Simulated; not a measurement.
Input and command of a calculation (plane waves; scalar-relativistic PAW potentials unless the input names others):

```yaml
crystal:
  lattice:
    - [4.3565001652, 0.0, 0.0]
    - [-2.1782500826, 3.7728398147, 0.0]
    - [0.0, 0.0, 6.7826328653]
  atoms:
    - { symbol: "Y", position: [0.0, 0.0, 0.9956655502] }
    - { symbol: "Y", position: [0.0, 0.0, 0.4956655502] }
    - { symbol: Mn, position: [0.3333333333, 0.6666666667, 0.7456807818], spin: 3.5 }
    - { symbol: Mn, position: [0.6666666667, 0.3333333333, 0.2456807818], spin: 3.5 }
    - { symbol: Si, position: [0.3333333333, 0.6666666667, 0.245753668] }
    - { symbol: Si, position: [0.6666666667, 0.3333333333, 0.745753668] }
basis:
  ecutwfc: "250 eV"
kpoints:
  mp_grid: { grid: [12, 12, 6] }
hamiltonian:
  xc: pbesol
scf:
  occupations: { method: gaussian, width: 0.1 }
output:
  forces: true
  eigenvalues: true
  stress: true
magnetization:
  spin_polarized: true
```

```bash
dft run input.yaml --threads 1 --pin off --max-ram 2560MiB --backend cpu --events-out ev --progress --plain --runs-dir out
```

Abridged log:
```
Warning: basis.ecutwfc = 250 eV is below the records' recommended 420 eV, and the density's cutoff is lower with it unless basis.ecutrho_ratio is high enough to keep the records' density cutoff: compare with a run at a higher cutoff
Pseudopotentials: kind: paw
Pseudopotential: Y, paw, valence charge 11, recommended cutoff 420 eV (normal)
Pseudopotential: Mn, paw, valence charge 15, recommended cutoff 420 eV (normal)
Pseudopotential: Si, paw, valence charge 4, recommended cutoff 420 eV (normal)
Functional definition: PBEsol
Crystal: 6 atoms, lattice volume = 111.482 Å³
Basis set: ecut = 250 eV, 977 PW (Γ), exchange–correlation on 48×48×72 points (8 copies of the dense FFT grid, shifted against one another)
Bands: 41, of which v1, the nominal top of the filled ones, is band 30 counted from 1 (29 counted from 0)
Symmetry: 12 space group operations
Space group: P63mc (ITA 186), of the structure as read, at distance tolerance 4.8e-5 Å
Magnetic group: BNS 186.203 (UNI 1433), of the structure as read, at distance tolerance 4.8e-5 Å
k-points: 76 of 864 (time reversal used)
Initial density: superposition of atomic densities (chi_scale 0.1, normalization cell)
Starting moments: Σ|m| = 7 μB on 2 of 6 sites
Initial wavefunctions: pseudopotential atomic-orbital guess
Functional: x = pbesol(κ = 0.804, μ = 0.12345679), c = pbesol(β = 0.046)
SCF iter   1: F=—  HF=-16570.031736 eV  |F-HF|=—  |Δ(HF+E_count)|=         —  Δρ=3.35e-2 (↑3.35e-2 ↓1.78e-2) dr2=1.97e0  dr2_m=2.19e-1  M=6.112 μB ∫|m|=7.000 μB  β_m=0.30  ethr=3.10e-3  ⟨swp⟩=6.0  Hψ=22502  notcnv=0
Mixer restart at iter 1: flushing history
spin=Collinear: Kerker preconditioning applied to the charge; magnetization (m = ρ↑ − ρ↓) channel mixes plain (no charge-response kernel on spin).
SCF iter   2: F=—  HF=-16569.054964 eV  |F-HF|=—  |Δ(HF+E_count)|=   9.77e-1  Δρ=1.31e-2 (↑1.27e-2 ↓1.31e-2) dr2=8.91e-1  dr2_m=3.54e-2  M=6.347 μB ∫|m|=7.281 μB  β_m=0.35  ethr=3.10e-3  ⟨swp⟩=2.1  Hψ=9929  notcnv=0  defer=543
SCF iter   3: F=—  HF=-16569.408695 eV  |F-HF|=—  |Δ(HF+E_count)|=   3.54e-1  Δρ=1.24e-2 (↑1.18e-2 ↓1.24e-2) dr2=9.00e-1  dr2_m=1.60e-2  M=6.266 μB ∫|m|=7.249 μB  β_m=0.37  ethr=1.49e-3  ⟨swp⟩=1.0  Hψ=6232  notcnv=0  defer=555
SCF iter   4: F=—  HF=-16569.982935 eV  |F-HF|=—  |Δ(HF+E_count)|=   5.74e-1  Δρ=8.15e-3 (↑8.15e-3 ↓5.64e-3) dr2=1.60e-1  dr2_m=2.17e-2  M=5.996 μB ∫|m|=7.069 μB  β_m=0.64  ethr=1.49e-3  ⟨swp⟩=2.3  Hψ=9172  notcnv=0  defer=555
SCF iter   5: F=—  HF=-16569.914921 eV  |F-HF|=—  |Δ(HF+E_count)|=         —  Δρ=2.78e-3 (↑2.78e-3 ↓1.28e-3) dr2=9.30e-3  dr2_m=1.11e-3  M=5.913 μB ∫|m|=7.040 μB  β_m=0.64  ethr=2.67e-4  ⟨swp⟩=2.2  Hψ=10836  notcnv=0  defer=491
Mixer restart at iter 5: flushing history
SCF iter   6: F=—  HF=-16569.927753 eV  |F-HF|=—  |Δ(HF+E_count)|=   1.28e-2  Δρ=1.20e-3 (↑5.65e-4 ↓1.20e-3) dr2=1.11e-3  dr2_m=5.69e-4  M=5.954 μB ∫|m|=7.076 μB  β_m=0.69  ethr=1.55e-5  ⟨swp⟩=2.1  Hψ=11000  notcnv=0  defer=485
SCF iter   7: F=—  HF=-16569.930978 eV  |F-HF|=—  |Δ(HF+E_count)|=   3.23e-3  Δρ=1.26e-3 (↑2.84e-4 ↓1.26e-3) dr2=1.63e-3  dr2_m=4.96e-4  M=5.974 μB ∫|m|=7.098 μB  β_m=0.84  ethr=1.84e-6  ⟨swp⟩=1.5  Hψ=6681  notcnv=0  defer=485
SCF iter   8: F=—  HF=-16569.932516 eV  |F-HF|=—  |Δ(HF+E_count)|=   1.54e-3  Δρ=8.54e-4 (↑8.54e-4 ↓7.03e-4) dr2=1.36e-4  dr2_m=5.78e-4  M=5.996 μB ∫|m|=7.118 μB  β_m=0.92  ethr=1.84e-6  ⟨swp⟩=2.1  Hψ=9670  notcnv=0  defer=485
SCF iter   9: F=—  HF=-16569.932432 eV  |F-HF|=—  |Δ(HF+E_count)|=   8.42e-5  Δρ=3.24e-5 (↑2.73e-5 ↓3.24e-5) dr2=1.25e-6  dr2_m=5.89e-7  M=6.004 μB ∫|m|=7.128 μB  β_m=0.96  ethr=2.27e-7  ⟨swp⟩=2.0  Hψ=10516  notcnv=0  defer=485
SCF iter  10: F=—  HF=-16569.932417 eV  |F-HF|=—  |Δ(HF+E_count)|=   1.44e-5  Δρ=1.48e-5 (↑1.48e-5 ↓1.04e-5) dr2=1.83e-7  dr2_m=1.30e-7  M=6.003 μB ∫|m|=7.128 μB  β_m=0.98  ethr=2.08e-9  ⟨swp⟩=2.0  Hψ=9523  notcnv=0  defer=485
SCF iter  11: F=—  HF=-16569.932417 eV  |F-HF|=—  |Δ(HF+E_count)|=   1.50e-8  Δρ=3.09e-6 (↑3.09e-6 ↓2.48e-6) dr2=3.56e-8  dr2_m=5.06e-10  M=6.003 μB ∫|m|=7.128 μB  β_m=0.99  ethr=3.06e-10  ⟨swp⟩=2.1  Hψ=8179  notcnv=0  defer=485
SCF iter  12: F=-16569.932417 eV  HF=-16569.932417 eV  |F-HF|=2.09e-8  |Δ(HF+E_count)|=   6.51e-9  Δρ=2.20e-6 (↑2.07e-6 ↓2.20e-6) dr2=2.25e-8  dr2_m=4.15e-11  M=6.003 μB ∫|m|=7.128 μB  ethr=5.94e-11  ⟨swp⟩=7.9  Hψ=20751  notcnv=0
SCF 1 converged in 12 iterations: F = -16569.932417 eV  dr2 = 2.25e-8
SCF converged after 12 iterations
Magnetization: 6.0030 μB (33.0015 up, 26.9985 down)
Absolute magnetization: 7.1289 μB (∫|ρ↑−ρ↓|, with the PAW one-centre terms)
Spin contamination: 0.4761 ħ² per cell (⟨S²⟩ above its minimum at these occupations)
Per-site moments (μB) at R_I (Å): [(-0.09926095, 1.25114689), (-0.09926095, 1.25114689), (2.99143124, 1.03753096), (2.99143124, 1.03753096), (-0.05329366, 1.03753096), (-0.05329366, 1.03753096)]
Free energy (F): -16569.932417 eV
Harris-Foulkes:  -16569.932417 eV  (|F-HF|=2.09e-8)
Internal energy: -16569.902607 eV  (E = F + TS)
E sigma→0 (E₀):  -16569.917512 eV
Entropy (-TS):   -0.029810 eV (-4.968 meV/atom)
Fermi energy:    11.852285 eV
--- Forces (eV/Å), atoms counted from 1 ---
  atom   1  Y      0.00000000     0.00000000     0.00208977
  atom   2  Y      0.00000000     0.00000000     0.00208977
  atom   3  Mn     0.00000000     0.00000000    -0.00084934
  atom   4  Mn     0.00000000     0.00000000    -0.00084934
  atom   5  Si     0.00000000     0.00000000    -0.00124590
  atom   6  Si     0.00000000     0.00000000    -0.00124590
--- Stress (GPa, compression-positive) ---
       -2.825531       0.000000       0.000000
        0.000000      -2.825531       0.000000
        0.000000       0.000000      -3.028437
  P = ⅓ Tr σ = -2.8932 GPa (-28.932 kbar)
```

Apart from outputs, empty bands and the relaxation, which only the reference makes, the input differs from a reference run on usual settings in hamiltonian.xc: "pbe" → "pbesol"; basis.ecutwfc: 420 → "250 eV". The reference, at the same geometry, ended its own course with pressure -0.01 GPa, largest force 0.002 eV/Å, no gap on the mesh. This run converged in 12 SCF iterations with a total energy on another zero, pressure -2.89 GPa, largest force 0.002 eV/Å, no gap on the mesh. Its cutoff is looser than usual. The Hamiltonian differs as well, so the change in the result can't be put down to that alone.

Time: 53 s on 1 thread of Arm Neoverse V1, with other jobs on the host, peak memory 0.53 GiB.